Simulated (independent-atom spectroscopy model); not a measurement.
Calculated thin-foil intensities (RBEB ionisation, xraylib yields and rates) for an ideal detector. Only a fixed set of main lines is modelled (Kα, Kβ; from Sc Lℓ, Lη, Lα, Lβ1-4,6,15, Lγ1-3; from Gd Mα and Mβ, which are rough), and Siegbahn partners within 80 eV are merged at their weighted mean. Lines under 0.5 % are left out. Conditions: 200 keV beam, spectrum up to 10 keV.

Q: Every element of the compound shows at least one peak. Which elements are present, and in what ratio?

```
energy (keV)  relative intensity
       0.446                 7.6
       0.454                 2.5
       0.511                30.4
       0.518                10.6
       0.525               100.0
       0.590                 2.7
       1.254                 7.5
       4.950                80.9
       5.427                10.7
```

In this model the signal per atom, relative to the largest, is 1.00 for the peak at 4.950, 0.495 for the peak at 0.525, 0.739 for the peak at 1.254.

A: MgV₈O₂₀. Assignments: 0.446 V Lℓ, 0.454 V Lη, 0.511 V Lα1,2, 0.518 V Lβ1, 0.525 O Kα1,2, 0.590 V Lβ3,4, 1.254 Mg Kα1,2, 4.950 V Kα1,2, 5.427 V Kβ1,3. Intensity over signal per atom gives V 80.9/1.00 ≈ 81, O 100.0/0.495 ≈ 200, Mg 7.5/0.739 ≈ 10, in the ratio 8 : 20 : 1.
